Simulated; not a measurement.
# Trial inputs on SrCd

The reference input for the program (plane-wave DFT with PAW):

```yaml
crystal:
  lattice:
    - [4.003, 0.0, 0.0]
    - [0.0, 4.003, 0.0]
    - [0.0, 0.0, 4.003]
  atoms:
    - { symbol: Sr, position: [0.5, 0.5, 0.5] }
    - { symbol: Cd, position: [0.0, 0.0, 0.0] }
basis:
  ecutwfc: 420
kpoints:
  mp_grid: { grid: [4, 4, 4] }
hamiltonian:
  xc: pbe
scf:
  occupations: { method: gaussian, width: 0.1 }
output:
  forces: true
  stress: true
  eigenvalues: true
```

Command:

```bash
dft run input.yaml --threads 1 --pin off --max-ram 1331MiB --backend cpu --events-out ev --progress --plain --runs-dir out
```

The run converges in 6 SCF iterations on 10 irreducible k-points: pressure 1.90 GPa, no gap.

Settings here are deliberately varied, not converged. Each trial's input is given as a difference from the reference's; energies are extrapolated to zero smearing where there is one, and pressure is positive in compression. Charged cells sit in a uniform background, and their pressures hang on that convention.

Trial 1 (volume scaled):

```diff
 crystal:
   lattice:
-    - [4.003, 0.0, 0.0]
-    - [0.0, 4.003, 0.0]
-    - [0.0, 0.0, 4.003]
+    - [4.1694464905, 0.0, 0.0]
+    - [0.0, 4.1694464905, 0.0]
+    - [0.0, 0.0, 4.1694464905]
 basis:
+  ecutrho_ratio: 8
 kpoints:
-  mp_grid: { grid: [4, 4, 4] }
+  mp_grid: { kspacing: 0.86 }
```

What does the program give?

The run converges in 6 SCF iterations on 4 irreducible k-points: energy 109 meV per atom below the reference, pressure -2.17 GPa, no gap.

Trial 2:

```diff
+total_charge: -0.1
 kpoints:
-  mp_grid: { grid: [4, 4, 4] }
+  mp_grid: { grid: [1, 1, 1], shift: [0.5, 0.5, 0] }
 hamiltonian:
-  xc: pbe
+  xc: revpbe
 scf:
-  occupations: { method: gaussian, width: 0.1 }
+  occupations: { method: tetrahedron }
+  mixing: { algorithm: anderson, preconditioner: none }
+  initial_density: { chi_scale: 0, normalization: atom }
+  max_iter: 85
```

What happens?

The run converges in 7 SCF iterations on 1 irreducible k-point: pressure 4.90 GPa (with the neutralising background of the charged cell), no gap. It warns that the tetrahedra were set aside for another filling of the bands.

Trial 3:

```diff
 basis:
+  ecutrho_ratio: 8
 kpoints:
-  mp_grid: { grid: [4, 4, 4] }
+  mp_grid: { grid: [1, 1, 1] }
 hamiltonian:
-  xc: pbe
+  xc: revpbe
 scf:
-  occupations: { method: gaussian, width: 0.1 }
+  occupations: { method: gaussian, width: 0.079 }
+  mixing: { beta: 0.89, preconditioner: none }
+  initial_density: { chi_scale: 0, normalization: atom }
+  max_iter: 65
+relax:
+  adjacent_minimum: "off"
+  max_steps: 1
+  f_tol: 0.001
+  cell: {}
```

What happens?

The run stops unconverged after 9 SCF iterations:

```text
Error: variable-cell relaxation did not converge after 1 steps: max|allowed force component| = 2.02e-27 eV/Å (threshold 1.0e-3), largest principal stress residual = 3.56e0 GPa on the free part of the cell (threshold 5.0e-2). Raise `relax.max_steps` over both its present limit and 1 …
```

Next try, with these keys changed back:

```diff
-relax:
-  adjacent_minimum: "off"
-  max_steps: 1
-  f_tol: 0.001
-  cell: {}
```

The run converges in 7 SCF iterations on 1 irreducible k-point: pressure -3.56 GPa, no gap.

Trial 4:

```diff
+total_charge: 1
 scf:
+  mixing: { beta: 0.1 }
+  initial_density: { chi_scale: 0, normalization: atom }
+  max_iter: 99
```

What happens?

The run converges in 8 SCF iterations on 10 irreducible k-points: pressure 9.70 GPa (with the neutralising background of the charged cell), no gap.

Trial 5:

```diff
 basis:
+  ecutrho_ratio: 3
 kpoints:
-  mp_grid: { grid: [4, 4, 4] }
+  mp_grid: { grid: [1, 1, 5] }
 scf:
+  eigensolver: { real_solve: false }
+  max_iter: 63
+magnetization:
+  spin_polarized: true
```

What happens?

The run converges in 12 SCF iterations on 3 irreducible k-points: energy 628 meV per atom below the reference, pressure 0.60 GPa, no gap, cell moment 0.40 μB. It warns that the density cutoff lies under the recommended one; that no starting moments were given; that the mesh lowers the symmetry.

Trial 6:

```diff
 basis:
+  xc_grid: 1
 kpoints:
-  mp_grid: { grid: [4, 4, 4] }
+  mp_grid: { grid: [3, 1, 1] }
+  band_path: { path: [VBM, CBM], npoints: 5 }
 hamiltonian:
-  xc: pbe
+  xc: pbesol
+  dispersion: d3bjatm
 scf:
+  mixing: { algorithm: broyden, beta: 0.22, preconditioner: kerker }
+  initial_density: { chi_scale: 0, normalization: atom }
+  max_iter: 30
+  convergence: { dr2_threshold: "1e-11 eV" }
 output:
-  stress: true
+  stress: false
```

How does this run end?

The run converges in 19 SCF iterations on 2 irreducible k-points: no gap. It warns that the mesh lowers the symmetry.

Trial 7 (volume scaled):

```diff
 crystal:
   lattice:
-    - [4.003, 0.0, 0.0]
-    - [0.0, 4.003, 0.0]
-    - [0.0, 0.0, 4.003]
+    - [4.0943049144, 0.0, 0.0]
+    - [0.0, 4.0943049144, 0.0]
+    - [0.0, 0.0, 4.0943049144]
 hamiltonian:
-  xc: pbe
+  xc: revpbe
+  hubbard: { sites: [{ species: Cd, l: d, u_eff: 2.3 }] }
```

How does this run end?

The run converges in 7 SCF iterations on 10 irreducible k-points: pressure 1.07 GPa, no gap. It warns that the count of filled bands differs between k-points. Under a U the state reached may not be the lowest.

Trial 8:

```diff
 basis:
-  ecutwfc: 420
+  ecutwfc: 310
 hamiltonian:
+  dispersion: none
 scf:
-  occupations: { method: gaussian, width: 0.1 }
+  occupations: { method: methfessel_paxton, width: 0.25 }
+  mixing: { algorithm: msr1 }
+  initial_density: { chi_scale: 0, normalization: atom }
+  max_iter: 56
```

What happens?

The run converges in 7 SCF iterations on 10 irreducible k-points: pressure 1.92 GPa, no gap. It warns that the cutoff lies under the recommended one, 420 eV for these potentials.

Timing: 10 timed runs behind this (inputs of 2 atoms; 1 unconverged or failed) lasted 1.4 to 10 s of wall time each (median 2.2 s), on one thread (processor not recorded). Of these: revPBE single point (2 runs), 1.7 to 1.9 s each; PBE single point (5 runs), 1.4 to 2.6 s each; revPBE+U single point, 4 s; PBEsol+D3(BJ)+ATM single point, 10 s. Each time covers all that its run computed. The program was a development build.
